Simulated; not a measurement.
A run. Input:

Input:
```yaml
crystal:
  lattice:
    - [-2.6388013053, 4.2317205616, 4.2814225818]
    - [2.6388013053, -4.2317205616, 4.2814225818]
    - [2.6388013053, 4.2317205616, -4.2814225818]
  atoms:
    - { symbol: Ba, position: [0.6982436317, 0.4482436317, 0.25] }
    - { symbol: Ba, position: [0.3017563683, 0.5517563683, 0.75] }
    - { symbol: Cd, position: [0.7302215272, 0.163461222, 0.5667603052] }
    - { symbol: Cd, position: [0.2697784728, 0.836538778, 0.4332396948] }
    - { symbol: Cd, position: [0.0967009168, 0.163461222, 0.9332396948] }
    - { symbol: Cd, position: [0.9032990832, 0.836538778, 0.0667603052] }
kpoints:
  mp_grid: { grid: [9, 9, 9] }
hamiltonian:
  xc: r2scan
  pseudopotentials: { kind: paw }
scf:
  occupations: { method: gaussian, width: 0.1 }
relax:
  f_tol: 0.01
  max_steps: 60
  cell: { stress_tol: 0.008 }
output: { eigenvalues: true }
```

Output (shortened):

```
Pseudopotential: Ba, paw, valence charge 10
Pseudopotential: Cd, paw, valence charge 20
Functional definition: r2SCAN
Crystal: 6 atoms, lattice volume = 191.237 Å³
Basis set: ecut = 500 eV, 4861 PW (Γ), exchange–correlation on 192×192×192 points (64 copies of the dense FFT grid, shifted against one another)
Bands: 60, of which v1, the nominal top of the filled ones, is band 50 counted from 1 (49 counted from 0)
Symmetry: 8 space group operations
Space group: Imma (ITA 74), of the structure as read, at distance tolerance 5.8e-5 Å
k-points: 125 of 729
SCF iter   1: F=—  HF=-45003.809836 eV  |F-HF|=—  |Δ(HF+E_count)|=         —  Δρ=5.06e-3  dr2=9.00e-2  dr2_τ=2.07e-2  ethr=1.77e-3  ⟨swp⟩=9.0  Hψ=30923  notcnv=0  defer=19
preconditioner: auto → Kerker (q_TF=auto, 2.449 Å⁻¹)
SCF iter   2: F=—  HF=-45003.932818 eV  |F-HF|=—  |Δ(HF+E_count)|=   1.23e-1  Δρ=3.22e-3  dr2=5.23e-2  dr2_τ=1.03e-3  ethr=9.00e-5  ⟨swp⟩=2.0  Hψ=15753  notcnv=0  defer=362
SCF iter   3: F=—  HF=-45003.920718 eV  |F-HF|=—  |Δ(HF+E_count)|=   1.21e-2  Δρ=7.98e-4  dr2=5.76e-3  dr2_τ=2.05e-4  ethr=5.23e-5  ⟨swp⟩=2.6  Hψ=12321  notcnv=0  defer=362
SCF iter   4: F=—  HF=-45003.920020 eV  |F-HF|=—  |Δ(HF+E_count)|=   6.98e-4  Δρ=3.91e-4  dr2=5.08e-4  dr2_τ=4.98e-6  ethr=5.76e-6  ⟨swp⟩=2.1  Hψ=11256  notcnv=0  defer=362
SCF iter   5: F=—  HF=-45003.919986 eV  |F-HF|=—  |Δ(HF+E_count)|=   3.36e-5  Δρ=1.51e-4  dr2=6.69e-5  dr2_τ=1.80e-6  ethr=5.08e-7  ⟨swp⟩=2.0  Hψ=11098  notcnv=0  defer=362
SCF iter   6: F=—  HF=-45003.919979 eV  |F-HF|=—  |Δ(HF+E_count)|=   7.00e-6  Δρ=3.46e-5  dr2=4.10e-6  dr2_τ=1.78e-7  ethr=6.69e-8  ⟨swp⟩=2.0  Hψ=13462  notcnv=0  defer=362
SCF iter   7: F=—  HF=-45003.919980 eV  |F-HF|=—  |Δ(HF+E_count)|=   1.36e-6  Δρ=1.16e-5  dr2=5.96e-7  dr2_τ=6.74e-9  ethr=4.10e-9  ⟨swp⟩=2.0  Hψ=12011  notcnv=0  defer=362
SCF iter   8: F=-45003.919981 eV  HF=-45003.919980 eV  |F-HF|=1.86e-8  |Δ(HF+E_count)|=   2.29e-7  Δρ=4.07e-6  dr2=7.47e-8  dr2_τ=1.01e-9  ethr=1.00e-10  ⟨swp⟩=12.2  Hψ=43284  notcnv=0
SCF 1 converged in 8 iterations: F = -45003.919981 eV  dr2 = 7.47e-8
relax step   1: F+E_penalty+E_count = -45003.91998052 eV  Δ(F+E_penalty+E_count) = +0.000e0 eV  max|allowed force component| = 6.375e-3 eV/Å  Δτ_max = 0.0000 Å  P = -0.030 GPa  Ω = 191.237 Å³  (8 SCF iters, dr2 threshold 1.00e-7 eV, accepted)
Crystal: 6 atoms, lattice volume = 191.086 Å³
Basis set: ecut = 500 eV, 4853 PW (Γ), exchange–correlation on 192×192×192 points (64 copies of the dense FFT grid, shifted against one another)
iter 1 solved again at ethr=5.55e-8 eV; its pass at ethr=3.10e-3 eV (dr2=5.55e-5 eV) is discarded
SCF iter   1: F=—  HF=-45003.918075 eV  |F-HF|=—  |Δ(HF+E_count)|=         —  Δρ=1.64e-4  dr2=5.66e-5  dr2_τ=2.69e-3  ethr=5.55e-8  ⟨swp⟩=3.0  Hψ=39418  notcnv=0
preconditioner: auto → Kerker (q_TF=auto, 2.449 Å⁻¹)
SCF iter   2: F=—  HF=-45003.920207 eV  |F-HF|=—  |Δ(HF+E_count)|=   2.13e-3  Δρ=1.06e-4  dr2=5.81e-5  dr2_τ=7.83e-7  ethr=5.55e-8  ⟨swp⟩=3.0  Hψ=14456  notcnv=0
SCF iter   3: F=—  HF=-45003.920202 eV  |F-HF|=—  |Δ(HF+E_count)|=   5.37e-6  Δρ=6.89e-5  dr2=2.60e-5  dr2_τ=4.10e-7  ethr=5.55e-8  ⟨swp⟩=1.0  Hψ=7508  notcnv=0
SCF iter   4: F=—  HF=-45003.920195 eV  |F-HF|=—  |Δ(HF+E_count)|=   6.96e-6  Δρ=1.39e-5  dr2=7.96e-7  dr2_τ=1.46e-8  ethr=2.60e-8  ⟨swp⟩=2.0  Hψ=10670  notcnv=0
SCF iter   5: F=—  HF=-45003.920178 eV  |F-HF|=—  |Δ(HF+E_count)|=   1.73e-5  Δρ=5.53e-6  dr2=9.69e-8  dr2_τ=6.26e-9  ethr=7.96e-10  ⟨swp⟩=2.0  Hψ=13738  notcnv=0
SCF iter   6: F=—  HF=-45003.920178 eV  |F-HF|=—  |Δ(HF+E_count)|=   1.81e-8  Δρ=3.36e-6  dr2=2.00e-8  dr2_τ=5.86e-10  ethr=9.69e-11  ⟨swp⟩=2.1  Hψ=12022  notcnv=0
SCF iter   7: F=-45003.920178 eV  HF=-45003.920178 eV  |F-HF|=6.91e-10  |Δ(HF+E_count)|=   9.68e-9  Δρ=1.23e-6  dr2=3.59e-9  dr2_τ=1.51e-10  ethr=1.08e-11  ⟨swp⟩=5.3  Hψ=28388  notcnv=0
SCF 2 converged in 7 iterations: F = -45003.920178 eV  dr2 = 3.59e-9
relax step   2: F+E_penalty+E_count = -45003.92017755 eV  Δ(F+E_penalty+E_count) = -1.970e-4 eV  max|allowed force component| = 3.104e-3 eV/Å  Δτ_max = 0.0029 Å  P = -0.004 GPa  Ω = 191.086 Å³  energy of the carried Pulay correction = +4.595e-5 eV  (7 SCF …
Crystal: 6 atoms, lattice volume = 191.056 Å³
Basis set: ecut = 500 eV, 4845 PW (Γ), exchange–correlation on 192×192×192 points (64 copies of the dense FFT grid, shifted against one another)
iter 1 solved again at ethr=1.46e-8 eV; its pass at ethr=3.10e-3 eV (dr2=1.46e-5 eV) is discarded
SCF iter   1: F=—  HF=-45003.918733 eV  |F-HF|=—  |Δ(HF+E_count)|=         —  Δρ=1.13e-4  dr2=1.32e-5  dr2_τ=2.18e-3  ethr=1.46e-8  ⟨swp⟩=3.0  Hψ=37956  notcnv=0
preconditioner: auto → Kerker (q_TF=auto, 2.449 Å⁻¹)
SCF iter   2: F=—  HF=-45003.920232 eV  |F-HF|=—  |Δ(HF+E_count)|=   1.50e-3  Δρ=7.93e-5  dr2=3.58e-5  dr2_τ=3.64e-7  ethr=1.32e-8  ⟨swp⟩=3.0  Hψ=14637  notcnv=0  recentre
SCF iter   3: F=—  HF=-45003.920220 eV  |F-HF|=—  |Δ(HF+E_count)|=   1.18e-5  Δρ=6.78e-5  dr2=2.64e-5  dr2_τ=1.40e-7  ethr=1.32e-8  ⟨swp⟩=1.0  Hψ=7500  notcnv=0
SCF iter   4: F=—  HF=-45003.920224 eV  |F-HF|=—  |Δ(HF+E_count)|=   3.23e-6  Δρ=2.22e-5  dr2=3.03e-6  dr2_τ=2.27e-8  ethr=1.32e-8  ⟨swp⟩=2.0  Hψ=10765  notcnv=0
SCF iter   5: F=—  HF=-45003.920208 eV  |F-HF|=—  |Δ(HF+E_count)|=   1.51e-5  Δρ=8.25e-6  dr2=5.20e-7  dr2_τ=2.49e-9  ethr=3.03e-9  ⟨swp⟩=2.0  Hψ=8783  notcnv=0
SCF iter   6: F=—  HF=-45003.920208 eV  |F-HF|=—  |Δ(HF+E_count)|=   1.01e-7  Δρ=2.17e-6  dr2=3.49e-8  dr2_τ=1.43e-10  ethr=5.20e-10  ⟨swp⟩=2.0  Hψ=13399  notcnv=0
SCF iter   7: F=—  HF=-45003.920208 eV  |F-HF|=—  |Δ(HF+E_count)|=   3.25e-9  Δρ=1.14e-6  dr2=3.75e-9  dr2_τ=1.10e-10  ethr=3.49e-11  ⟨swp⟩=2.2  Hψ=11551  notcnv=0
SCF iter   8: F=—  HF=-45003.920208 eV  |F-HF|=—  |Δ(HF+E_count)|=  4.58e-10  Δρ=6.14e-7  dr2=1.26e-9  dr2_τ=1.43e-11  ethr=3.75e-12  ⟨swp⟩=2.5  Hψ=12987  notcnv=0
SCF iter   9: F=-45003.920208 eV  HF=-45003.920208 eV  |F-HF|=2.11e-10  |Δ(HF+E_count)|=  6.55e-11  Δρ=2.78e-7  dr2=3.66e-10  dr2_τ=4.72e-12  ethr=1.00e-12  ⟨swp⟩=4.2  Hψ=26686  notcnv=0
SCF 3 converged in 9 iterations: F = -45003.920208 eV  dr2 = 3.66e-10
relax step   3: F+E_penalty+E_count = -45003.92020832 eV  Δ(F+E_penalty+E_count) = -3.076e-5 eV  max|allowed force component| = 1.170e-3 eV/Å  Δτ_max = 0.0020 Å  P = +0.000 GPa  Ω = 191.056 Å³  energy of the carried Pulay correction = +5.510e-5 eV  (9 SCF …
Crystal: 6 atoms, lattice volume = 191.056 Å³
iter 1 solved again at ethr=6.23e-8 eV; its pass at ethr=3.10e-3 eV (dr2=6.23e-5 eV) is discarded
SCF iter   1: F=—  HF=-45003.920171 eV  |F-HF|=—  |Δ(HF+E_count)|=         —  Δρ=2.75e-6  dr2=2.01e-9  dr2_τ=4.26e-8  ethr=6.23e-8  ⟨swp⟩=4.0  Hψ=54725  notcnv=0
preconditioner: auto → Kerker (q_TF=auto, 2.449 Å⁻¹)
SCF iter   2: F=—  HF=-45003.920155 eV  |F-HF|=—  |Δ(HF+E_count)|=   1.55e-5  Δρ=1.41e-6  dr2=5.93e-10  dr2_τ=6.66e-10  ethr=2.01e-12  ⟨swp⟩=3.7  Hψ=20626  notcnv=0
SCF iter   3: F=—  HF=-45003.920155 eV  |F-HF|=—  |Δ(HF+E_count)|=   3.79e-9  Δρ=2.82e-7  dr2=8.79e-11  dr2_τ=3.57e-11  ethr=1.00e-12  ⟨swp⟩=2.0  Hψ=11092  notcnv=0
SCF iter   4: F=—  HF=-45003.920155 eV  |F-HF|=—  |Δ(HF+E_count)|=  7.28e-11  Δρ=8.54e-8  dr2=1.98e-11  dr2_τ=3.55e-12  ethr=1.00e-12  ⟨swp⟩=1.0  Hψ=7500  notcnv=0
SCF iter   5: F=—  HF=-45003.920155 eV  |F-HF|=—  |Δ(HF+E_count)|=    0.00e0  Δρ=4.45e-8  dr2=3.12e-12  dr2_τ=1.48e-12  ethr=1.00e-12  ⟨swp⟩=1.0  Hψ=7500  notcnv=0
SCF iter   6: F=-45003.920155 eV  HF=-45003.920155 eV  |F-HF|=2.18e-11  |Δ(HF+E_count)|=  2.18e-11  Δρ=1.72e-8  dr2=5.15e-13  dr2_τ=4.69e-14  ethr=1.00e-12  ⟨swp⟩=7.3  Hψ=36464  notcnv=0
SCF 4 converged in 6 iterations: F = -45003.920155 eV  dr2 = 5.15e-13
relax step   4: F+E_penalty+E_count = -45003.92015508 eV  Δ(F+E_penalty+E_count) = +5.324e-5 eV  max|allowed force component| = 1.173e-3 eV/Å  Δτ_max = 0.0000 Å  P =  0.000 GPa  Ω = 191.056 Å³  stress off target by 1.32e-3 GPa  SCF on the basis re-selected at …
basis re-selected at this cell: Δ(F+E_penalty+E_count) = +5.324e-5 eV, ΔP =  0.000 GPa vs the last step
the relaxation is at rest under the 8 symmetry operations that the run kept from its start: a minimum is not shown …
SCF converged after 6 iterations
Stability not checked: this state was not tested for a lower state beside it, because too few of the mixer's solves of this state at the end of the SCF gave a …
Free energy (F): -45003.920155 eV
Harris-Foulkes:  -45003.920155 eV  (|F-HF|=2.18e-11)
Internal energy: -45003.901610 eV  (E = F + TS)
E sigma→0 (E₀):  -45003.910883 eV
Entropy (-TS):   -0.018545 eV (-3.091 meV/atom)
Fermi energy:    10.405050 eV
--- Per-component energies (eV) ---
  E_band       = -2063.725322
  E_kinetic    = 2358.173361
  E_local      = -16458.451685  (includes V_loc(G=0)·N_el)
  E_nonlocal   = 239.217569
  E_hartree    = 7647.812568
  E_xc         = -989.143537
  E_vxc        = -1284.194048  (∫ρ·V_xc dr)
  E_paw        = -26917.792393  (= ΣΔE_a)
  E_vpaw       = -2300.265124  (= ΣTr[D̂ρ^β])
  E_aug_tail   = 0.000021  (compensation charges beyond the density's cutoff)
  E_vtau       = 86.169365  (kinetic-family band-sum trace: ∫τ·v_τ [+ j·A + Jᵃ·Aᵃ] dr)
  E_ewald      = -10881.599265
  E_core_change = -2.118251  (= ΣΔE_core)
  E_smearing   = -0.018545  (= −TS)
  E_closure    = 0.000000  (closes the sum)
  Σ components = -45003.920155   (vs F -45003.920155, Δ=0.00e0)
  [band-id]    e_kinetic+e_local+e_nonlocal+2·e_hartree+e_vxc+e_vpaw+e_augmentation_tail+e_vtau = -2063.725404   (vs E_band -2063.725322, Δ=-8.17e-5)
--- Forces (eV/Å), atoms counted from 1 ---
  atom   1  Ba     0.00000000     0.00000000     0.00018838
  atom   2  Ba     0.00000000     0.00000000    -0.00018838
  atom   3  Cd     0.00000000     0.00062188     0.00117327
  atom   4  Cd     0.00000000    -0.00062188    -0.00117327
  atom   5  Cd     0.00000000    -0.00062188     0.00117327
  atom   6  Cd     0.00000000     0.00062188    -0.00117327
  max |Σ_I F_I| component: 1.08e-18 eV/Å
--- Stress (GPa, compression-positive) ---
        0.000210       0.000000       0.000000
        0.000000      -0.001324       0.000000
        0.000000       0.000000       0.000896
  P = ⅓ Tr σ = -0.0001 GPa (-0.001 kbar)
--- Band table (eV; the first three rows and the last of 125) ---
  k-point 0: bands = ["-95.2662", "-95.2646", "-95.2638", "-95.2634", "-55.4137", "-55.4089", "-55.4061", "-55.4047", "-55.3900", "-55.3896", "-55.3869", "-55.3759", "-55.3684", "-55.3679", "-55.3672", "-55.3658", "-18.9858", "-18.9396", "-3.9915", "-3.9561", …
  k-point 1: bands = ["-95.2661", "-95.2646", "-95.2639", "-95.2635", "-55.4136", "-55.4091", "-55.4061", "-55.4050", "-55.3893", "-55.3889", "-55.3867", "-55.3762", "-55.3685", "-55.3684", "-55.3681", "-55.3651", "-18.9842", "-18.9408", "-3.9831", "-3.9569", …
  k-point 2: bands = ["-95.2659", "-95.2644", "-95.2641", "-95.2635", "-55.4134", "-55.4098", "-55.4063", "-55.4057", "-55.3878", "-55.3867", "-55.3863", "-55.3768", "-55.3709", "-55.3697", "-55.3673", "-55.3645", "-18.9795", "-18.9443", "-3.9604", "-3.9590", …
  k-point 124: bands = ["-95.2656", "-95.2652", "-95.2645", "-95.2629", "-55.4125", "-55.4098", "-55.4093", "-55.4024", "-55.3905", "-55.3880", "-55.3828", "-55.3792", "-55.3733", "-55.3676", "-55.3666", "-55.3633", "-18.9623", "-18.9617", "-4.0635", …
--- Relaxed structure (3 steps of the walk, 3 accepted, 1 SCFs on fresh bases) ---
  F+E_penalty+E_count = -45003.92015508 eV   max|allowed force component| = 1.173e-3 eV/Å   (the final SCF, on the basis selected at the relaxed cell)
  cell:  # Å, volume = 191.0559 Å³
    - [-2.642308929279134, 4.225785725792363, 4.277690381566045]
    - [2.642308929279134, -4.225785725792363, 4.277690381566045]
    - [2.642308929279134, 4.225785725792363, -4.277690381566045]
  atoms:
    - { symbol: Ba, position: [0.6987336085876374, 0.4487336085876374, 0.25000000000000006] }
    - { symbol: Ba, position: [0.3012663914123627, 0.5512663914123627, 0.75] }
    - { symbol: Cd, position: [0.7297594205328959, 0.16343262669573227, 0.5663267938371637] }
    - { symbol: Cd, position: [0.27024057946710406, 0.8365673733042678, 0.4336732061628363] }
    - { symbol: Cd, position: [0.09710583285856839, 0.16343262669573216, 0.9336732061628361] }
    - { symbol: Cd, position: [0.9028941671414316, 0.8365673733042679, 0.06632679383716383] }
```

Cost: around 14 core-minutes (rough) on shared cores.

The first step of the workflow began from a Materials Project structure, measured or hypothetical; the Crystallography Open Database copy checked does not list it. Its standing as an ambient phase is unchecked. Symmetry was held in the r²SCAN relaxation; its stability against distortions is not shown here. Spin–orbit coupling is left out wherever it is not named.

Potentials: the later of the program's two PAW sets.

The program is a plane-wave DFT code.
